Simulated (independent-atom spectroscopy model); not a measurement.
Peak areas are calculated for a homogeneous solid (computed cross sections, dipole angular factors, TPP-2M paths, tabulated binding energies of the elements, no chemical shifts). The TPP-2M gap parameter is set to 0, which shortens the paths if the solid is an insulator. At this photon energy non-dipole terms are ignored and TPP-2M is extrapolated. Listed are full shells bound by more than 14 eV, with kinetic energy above 150 eV and area above 1 % of the strongest (a doublet is listed only if both partners pass the cuts on binding and kinetic energy, and then whole if its stronger partner passes 1 %); Auger lines and the 2s levels of N, O and F are left out, and shallow levels are bands in real solids. Conditions: photon energy 9251.7 eV, 54.7° between source and analyser; density 10.905 g/cm³.

Q: Which composition gives this spectrum?

```csv
binding energy (eV),relative intensity
40.4,1.0
41.9,0.76
51.7,3.1
65.3,1.9
71.2,1.0
74.5,0.85
101.7,2.0
103.3,7.9
169.4,4.4
314.6,11.3
331.6,8.7
519.4,18.1
573.0,6.4
583.4,4.6
609.1,10.7
725.4,9.4
820.8,24.8
870.8,14.4
1006.0,19.0
2122.0,46.7
2202.0,35.4
2645.0,62.6
3027.0,34.3
3296.0,25.8
4341.0,100.0
4612.0,56.2
4939.0,53.7
```

In this model the signal per atom, relative to the largest, is 1.00 for the peak at 4341.0, 0.939 for the peak at 2645.0.

A. Te₃Pt₂
B. Te₃Pt
C. Te₂Pt
D. TePt

A: A. Assignments: 40.4 Te 4d5/2, 41.9 Te 4d3/2, 51.7 Pt 5p3/2, 65.3 Pt 5p1/2, 71.2 Pt 4f7/2, 74.5 Pt 4f5/2, 101.7 Pt 5s, 103.3 Te 4p, 169.4 Te 4s, 314.6 Pt 4d5/2, 331.6 Pt 4d3/2, 519.4 Pt 4p3/2, 573.0 Te 3d5/2, 583.4 Te 3d3/2, 609.1 Pt 4p1/2, 725.4 Pt 4s, 820.8 Te 3p3/2, 870.8 Te 3p1/2, 1006.0 Te 3s, 2122.0 Pt 3d5/2, 2202.0 Pt 3d3/2, 2645.0 Pt 3p3/2, 3027.0 Pt 3p1/2, 3296.0 Pt 3s, 4341.0 Te 2p3/2, 4612.0 Te 2p1/2, 4939.0 Te 2s. Intensity over signal per atom gives Te 100.0/1.00 ≈ 100, Pt 62.6/0.939 ≈ 67, in the ratio 3 : 2.
